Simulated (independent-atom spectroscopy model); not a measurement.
Be₅Pd: microprobe k-ratios

Material: Be₅Pd, density 4.714 g/cm³ (from a DFT-relaxed cell). Simulated microprobe data: single-scattering Monte Carlo (8000 tracks, Dirac elastic cross sections, Joy-Luo stopping), k-ratios against notional pure-element standards, absorption on the way out, no fluorescence or Coster-Kronig feeding. H to Be give no line.

Beam 15 keV at normal incidence, take-off angle 40°.

| line | mass share (%) | k-ratio | k / mass fraction | escaping fraction | mean depth (nm) |
| --- | --- | --- | --- | --- | --- |
| Pd Lα | 70.3 | 0.650 | 0.93 | 0.91 | 340 |

Run: 0.48 s of CPU time on 1 thread of Intel(R) Xeon(R) Processor @ 2.60GHz (shared host), peak memory 0.87 GiB. The time includes the standards where they had not yet been cached.
